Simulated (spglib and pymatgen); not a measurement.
## SrVO$_{3}$: one structure

The cell below is in an arbitrary setting: basis, origin, orientation and order of atoms are not standard.

```xyz
10
Lattice="3.9009 3.9009 0.0000 0.0000 -3.9009 -3.9009 -3.9009 0.0000 -3.9009" Properties=species:S:1:pos:R:3 pbc="T T T"
O      0.1211    -2.8965    -3.1115
O      0.1211    -0.9460    -1.1611
O     -1.8293    -0.9460    -3.1115
O      0.1211     1.0044    -3.1115
O      2.0716    -0.9460    -3.1115
O      0.1211    -0.9460    -5.0620
Sr    -1.8293    -2.8965    -5.0620
Sr     2.0716     1.0044    -1.1611
V      0.1211    -0.9460    -3.1115
V      0.1211     2.9548    -3.1115
```

**Question.** What is the symmetry of this crystal? Give space group, standard cell and sites.

**Answer.** Cubic, point group m-3m, Pearson symbol cP5, cubic perovskite structure; the primitive cell holds 5 atoms. Sites, in one of the equivalent choices of origin:

Space group Pm-3m (No. 221); a = b = c = 3.901 Å, α = β = γ = 90.00°

```tsv
atom	site	symmetry	x	y	z
Sr	1a	m-3m	0.0000	0.0000	0.0000
V	1b	m-3m	0.5000	0.5000	0.5000
O	3c	4/mm.m	0.0000	0.5000	0.5000
```

Structure: Materials Project mp-18717, relaxed with DFT. Analysis: spglib and pymatgen, 0.01 Å.
